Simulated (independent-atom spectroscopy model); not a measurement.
Calculated thin-foil intensities (RBEB ionisation, xraylib yields and rates) for an ideal detector. Only a fixed set of main lines is modelled (Kα, Kβ; from Sc Lℓ, Lη, Lα, Lβ1-4,6,15, Lγ1-3; from Gd Mα and Mβ, which are rough), and Siegbahn partners within 80 eV are merged at their weighted mean. Lines under 0.5 % are left out. Conditions: 300 keV beam, spectrum up to 20 keV.

**Question.** Which composition gives this spectrum?

```csv
energy (keV),relative intensity
0.525,81.0
2.767,3.7
2.957,1.1
3.133,100.0
3.313,64.6
3.317,38.7
3.389,9.8
3.430,0.72
3.528,10.1
3.590,7.5
3.718,4.0
3.795,2.3
3.951,1.8
4.142,0.76
4.285,60.9
4.620,27.2
4.690,10.8
4.781,0.52
4.935,9.3
5.281,4.2
5.549,2.4
```

In this model the signal per atom, relative to the largest, is 0.486 for the peak at 0.525, 1.00 for the peak at 3.133, 0.969 for the peak at 3.313, 0.913 for the peak at 4.285.

A. Cs₂K₂Cd₃O₅
B. Cs₂K₂Cd₅O₃
C. Cs₂K₂Cd₅O₁₀
D. Cs₂K₃Cd₆O₅

**Answer.** A. Assignments: 0.525 O Kα1,2, 2.767 Cd Lℓ, 2.957 Cd Lη, 3.133 Cd Lα1,2, 3.313 K Kα1,2, 3.317 Cd Lβ1, 3.389 Cd Lβ3,4, 3.430 Cd Lβ6, 3.528 Cd Lβ2,15, 3.590 K Kβ1,3, 3.718 Cd Lγ1, 3.795 Cs Lℓ, 3.951 Cd Lγ2,3, 4.142 Cs Lη, 4.285 Cs Lα1,2, 4.620 Cs Lβ1, 4.690 Cs Lβ3,4, 4.781 Cs Lβ6, 4.935 Cs Lβ2,15, 5.281 Cs Lγ1, 5.549 Cs Lγ2,3. Intensity over signal per atom gives O 81.0/0.486 ≈ 170, Cd 100.0/1.00 ≈ 100, K 64.6/0.969 ≈ 67, Cs 60.9/0.913 ≈ 67, in the ratio 5 : 3 : 2 : 2.
